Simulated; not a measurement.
## How far is this TiH4 from the hull?

These are results of DFT PBE, scalar-relativistic, plane waves, PAW, not measurements. All cells share a 420 eV cutoff and Γ-centred k meshes spaced at most about 0.3 Å⁻¹ (about 0.25 or finer for metals, 2π included). No spin polarisation.

Energies over the elements count from the elements' standard structures at the same level (H₂ as a molecule), with no fitted energy shifts.

Temperature and zero-point effects are left out. With hydrogen, zero-point motion can shift formation energies by some tens of meV/atom.

The competitors are the elements and 4 reference phases of this chemical system (from databases or known types: Ti4H5, Ti4H7, TiH, TiH2), relaxed at the same level; other known phases may be missing.

The candidate was reached from: a relaxed cell, shaken at random and relaxed again.

```cif
data_structure
_symmetry_space_group_name_H-M 'C2/m'
_symmetry_Int_Tables_number 12
_cell_length_a 6.4484
_cell_length_b 2.9887
_cell_length_c 6.9658
_cell_angle_alpha 90.000
_cell_angle_beta 117.356
_cell_angle_gamma 90.000
_cell_volume 119.24
loop_
_atom_site_label
_atom_site_type_symbol
_atom_site_symmetry_multiplicity
_atom_site_Wyckoff_symbol
_atom_site_fract_x
_atom_site_fract_y
_atom_site_fract_z
_atom_site_occupancy
Ti1 Ti 4 i 0.87764 0.50000 0.73807 1
H1 H 4 i 0.04321 0.00000 0.86432 1
H2 H 4 i 0.82547 0.50000 0.26590 1
H3 H 4 i 0.86849 0.00000 0.56285 1
H4 H 4 i 0.63112 0.00000 0.00302 1
```

Task: Is it stable, and against what?

Result: Not stable. Its formation energy is -0.088 eV/atom. The lowest competing mixture at this composition is this:

```
 phase       space group             source  share of atoms  ΔE_f (eV/atom)
H₂ gas                 -            element          0.4000           0.000
  TiH2  I4/mmm (No. 139)  Materials Project          0.6000          -0.494
```

The mixture lies at -0.296 eV/atom, and the candidate lies 0.21 eV/atom above it. The candidate matches no cell in the subsets of the Crystallography Open Database and the Materials Project at hand. Such a cell could exist only far from equilibrium.
